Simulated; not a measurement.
Input file for the program:

Input:
```yaml
crystal:
  lattice:
    - [0.0, 2.2947754758, 2.2947754758]
    - [2.2947754758, 0.0, 2.2947754758]
    - [2.2947754758, 2.2947754758, 0.0]
  atoms:
    - { symbol: S, position: [0.0, 0.0, 0.0] }
    - { symbol: Be, position: [0.5, 0.5, 0.5] }
kpoints:
  mp_grid: { grid: [8, 8, 8] }
hamiltonian:
  xc: hse06
  pseudopotentials: { paw: { folder: ./paw }, kind: paw }
scf:
  n_extra_bands: 6
  occupations: { method: fixed }
output:
  eigenvalues: true
  eigenstates:
    e_range: [-9.0, 9.4]
    kpoints:
      - [-0.148438, 0.0, 0.148438]  # VBM
      - [0.0, 0.5, 0.5]  # CBM
      - [0.0, 0.0, 0.0]  # GAMMA
      - [0.5, 0.0, 0.5]  # X
      - [0.5, 0.5, 0.5]  # L
      - [0.5, 0.25, 0.75]  # W
      - [0.375, 0.375, 0.75]  # K
      - [0.625, 0.25, 0.625]  # U
```

Output (shortened):

```
Pseudopotential: S, paw, valence charge 6
Pseudopotential: Be, paw, valence charge 2
Functional definition: HSE06
davidson cushion auto → on  (no smearing: the cushion is to keep the highest requested band from converging to the state above it …
Crystal: 2 atoms, lattice volume = 24.169 Å³
Basis set: ecut = 420 eV, 459 PW (Γ)
Bands: 10, of which v1, the nominal top of the filled ones, is band 4 counted from 1 (3 counted from 0)
Symmetry: 48 space group operations
Space group: Fm-3m (ITA 225), of the structure as read, at distance tolerance 2.9e-5 Å
k-points: 29 of 512
SCF iter   1: F=—  HF=-995.848736 eV  |F-HF|=—  |Δ(HF+E_count)|=         —  Δρ=2.54e-2  dr2=1.59e-1  ethr=1.00e-1  ⟨swp⟩=4.5  Hψ=1166  notcnv=0
preconditioner: auto → none
iter 2 solved again at ethr=1.78e-4 eV; its pass at ethr=1.99e-3 eV (dr2=1.42e-2 eV) is discarded
SCF iter   2: F=—  HF=-995.825917 eV  |F-HF|=—  |Δ(HF+E_count)|=   2.28e-2  Δρ=1.09e-2  dr2=1.46e-2  ethr=1.78e-4  ⟨swp⟩=2.4  Hψ=1470  notcnv=0
SCF iter   3: F=—  HF=-995.829410 eV  |F-HF|=—  |Δ(HF+E_count)|=   3.49e-3  Δρ=4.08e-3  dr2=2.32e-3  ethr=1.78e-4  ⟨swp⟩=2.0  Hψ=696  notcnv=0
SCF iter   4: F=-995.830232 eV  HF=-995.830232 eV  |F-HF|=8.87e-7  |Δ(HF+E_count)|=   8.22e-4  Δρ=1.54e-4  dr2=4.12e-6  ethr=2.90e-5  ⟨swp⟩=2.3  Hψ=704  notcnv=0
SCF 1 stopped early in 4 iterations: F = -995.830232 eV  dr2 = 4.12e-6
Crystal: 2 atoms, lattice volume = 24.169 Å³
Exchange kernel: α = 0.2500, screened, ω = 0.2079 Å⁻¹, Wigner–Seitz truncation, v(0) = 1046.8454 eV·Å³, q-mesh 8×8×8, nearest image of the exchange supercell L …
Frozen-core exchange: fock
SCF iter   1: F=—  HF=-996.559576 eV  |F-HF|=—  |Δ(HF+E_count)|=         —  Δρ=4.65e-3  dr2=6.14e-3  ethr=5.15e-7  ⟨swp⟩=6.8  Hψ=1657  notcnv=0
preconditioner: auto → none
SCF iter   2: F=—  HF=-996.557164 eV  |F-HF|=—  |Δ(HF+E_count)|=   2.41e-3  Δρ=1.62e-3  dr2=8.50e-4  ethr=5.15e-7  ⟨swp⟩=4.1  Hψ=1166  notcnv=0
SCF iter   3: F=—  HF=-996.558825 eV  |F-HF|=—  |Δ(HF+E_count)|=   1.66e-3  Δρ=5.05e-4  dr2=8.86e-5  ethr=5.15e-7  ⟨swp⟩=3.5  Hψ=1000  notcnv=0
SCF iter   4: F=-996.558794 eV  HF=-996.558794 eV  |F-HF|=4.17e-9  |Δ(HF+E_count)|=   3.13e-5  Δρ=2.07e-5  dr2=1.54e-6  ethr=5.15e-7  ⟨swp⟩=3.0  Hψ=836  notcnv=0
SCF 2 stopped early in 4 iterations: F = -996.558794 eV  dr2 = 1.54e-6
hybrid outer 1: dexx = +2.143e-3 eV, tail = 3.80e-6 eV
Crystal: 2 atoms, lattice volume = 24.169 Å³
Exchange kernel: α = 0.2500, screened, ω = 0.2079 Å⁻¹, Wigner–Seitz truncation, v(0) = 1046.8454 eV·Å³, q-mesh 8×8×8, nearest image of the exchange supercell L …
Frozen-core exchange: fock
SCF iter   1: F=—  HF=-996.558794 eV  |F-HF|=—  |Δ(HF+E_count)|=         —  Δρ=4.27e-5  dr2=6.61e-7  ethr=2.37e-7  ⟨swp⟩=2.0  Hψ=697  notcnv=0
preconditioner: auto → none
iter 2 solved again at ethr=1.41e-11 eV; its pass at ethr=7.55e-9 eV (dr2=1.13e-9 eV) is discarded
SCF iter   2: F=-996.558793 eV  HF=-996.558793 eV  |F-HF|=2.31e-10  |Δ(HF+E_count)|=   2.33e-7  Δρ=4.15e-6  dr2=1.46e-8  ethr=1.41e-11  ⟨swp⟩=4.0  Hψ=1852  notcnv=0
SCF 3 converged in 2 iterations: F = -996.558793 eV  dr2 = 1.46e-8
hybrid outer 2: dexx = +6.473e-8 eV, tail = 2.96e-8 eV, Δε = 9.92e-4 eV (about 1.35e-4 eV left of the loop's levels)
NSCF: frozen V_eff on 8 k-points
hybrid SCF converged: 2 outer / 6 inner (+4 warm-up), last move |dexx| = 6.47e-8 eV, tail = 2.96e-8 eV
Stability not checked (fock_operator)
Free energy (F): -996.558794 eV
Frozen-core exchange: fock
Harris-Foulkes:  -996.558794 eV  (|F-HF|=2.31e-10)
Internal energy: -996.558794 eV  (E = F + TS)
E sigma→0 (E₀):  -996.558794 eV
Fermi energy:    7.805900 eV
--- Per-component energies (eV) ---
  E_band       = 10.543933
  E_kinetic    = 127.129500
  E_local      = -79.239357  (includes V_loc(G=0)·N_el)
  E_nonlocal   = 37.358864
  E_hartree    = 24.741377
  E_xc         = -89.100254
  E_vxc        = -84.528573  (∫ρ·V_xc dr)
  E_exx        = -14.116595  (= α·E_x^exact, valence–valence)
  E_paw        = -674.503487  (= ΣΔE_a)
  E_vpaw       = -11.426370  (= ΣTr[D̂ρ^β])
  E_aug_tail   =  0.000000  (compensation charges beyond the density's cutoff)
  E_ewald      = -328.726926
  E_core_change = -0.101916  (= ΣΔE_core)
  E_smearing   =  0.000000  (= −TS)
  E_closure    =  0.000000  (closes the sum)
  Σ components = -996.558794   (vs F -996.558794, Δ=1.14e-13)
  [band-id]    e_kinetic+e_local+e_nonlocal+2·e_hartree+e_vxc+2·e_exx+e_vpaw+e_augmentation_tail = 10.543628   (vs E_band 10.543933, Δ=-3.05e-4)
--- Band table (eV; the first three rows and the last of 29) ---
  k-point 0: bands = ["-9.0964", "7.4860", "7.4860", "7.4860", "14.6161", "17.6824", "17.6824", "17.6824", "19.0419", "19.0419"]
  k-point 1: bands = ["-8.8360", "5.9936", "7.4164", "7.4164", "14.9821", "16.8522", "16.8522", "17.5158", "18.5174", "18.5174"]
  k-point 2: bands = ["-8.0981", "3.2191", "7.2973", "7.2973", "14.1252", "14.7014", "14.7014", "19.1846", "20.1696", "20.2792"]
  k-point 28: bands = ["-5.2461", "1.6730", "1.6730", "3.4158", "13.8868", "14.5686", "18.3351", "18.3351", "23.0046", "23.0046"]
```

Cost: around 40 core-seconds (rough) on shared cores.

The points marked VBM and CBM come from a semilocal run.

The start of the workflow was typed in or built on a structure type; neither database checked (COD, Materials Project) lists it. COD files the formula under space group No. 216, so this cell is another polymorph or a model. Whether it is the stable phase at ambient conditions was not checked. Symmetry was held in the PBEsol relaxation. At this level the phase is dynamically unstable (imaginary phonons).

Potentials: the earlier of the program's two PAW sets. The files were generated under PBE; for other functionals the program regenerates the frozen cores, and for LDA and PBEsol the local potential too.

The program is a plane-wave DFT code.
